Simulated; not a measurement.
InI:
Space group Cmcm (No. 63); a = 4.684 Å, b = 12.259 Å, c = 4.592 Å, α = 90.00°, β = 90.00°, γ = 90.00°

```tsv
atom	site	symmetry	x	y	z
In	4c	m2m	0.0000	0.5965	0.2500
I	4c	m2m	0.0000	0.1454	0.7500
```
(The calculation used a cell of 4 atoms; values per cell refer to that cell.)

Relaxed with LDA.

### Question
Tabulate the valence density and the electron localisation function along the shortest In–In contact (3.30 Å), LDA (plane waves, PAW).

### Answer


```tsv
distance from In (Å)	density (e/Å³)	ELF
0.33	8.28	0.01
0.49	4.99	0.07
0.66	2.54	0.21
0.82	1.15	0.32
0.99	0.54	0.32
1.15	0.30	0.30
1.32	0.19	0.31
1.48	0.14	0.29
1.65	0.13	0.26
1.81	0.14	0.29
1.98	0.19	0.31
2.14	0.30	0.30
2.31	0.54	0.32
2.47	1.15	0.32
2.64	2.54	0.21
2.80	4.99	0.07
2.97	8.28	0.01
```

The density is the valence pseudo-density with augmentation charge, so density and ELF within about 1 Å of a nucleus are not all-electron values.

The workflow started from a Materials Project entry (that database holds measured and hypothetical structures alike); the Crystallography Open Database files this formula in space group No. 63, but the cells were not matched. Its standing as an ambient phase is unchecked. Symmetry was held in the LDA relaxation; whether a distortion lowers the energy is not shown. A crystal of weakly bound layers computed without a dispersion correction: the cell and the soft elastic constants depend strongly on that. Scalar-relativistic: spin–orbit coupling is off unless named, which matters more the heavier the elements.

Potentials: the later of the program's two PAW sets.
